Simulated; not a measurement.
With LDA in a plane-wave PAW code, Ca in the bcc (W type) structure (Im-3m) relaxes to a = 4.217 Å.

Electronic character: metallic (no gap).

The bulk modulus is 18.8 GPa. The relaxed-ion elastic constants in GPa are C11 = 20.3, C12 = 18.4, C44 = 17.6.

This is a known high-temperature phase of the composition, computed here at zero pressure and temperature. Symmetry was held in the LDA relaxation; whether a distortion lowers the energy is not shown. The volume moved by -17 % from the start of the relaxation. The volume fell by over 15 % from the filed cell, which may lack light atoms or belong to other conditions. As this level gives no gap, shear constants depend on the k-mesh and smearing (Fermi–Dirac, 0.1 eV here).

Potentials: the later of the program's two PAW sets.
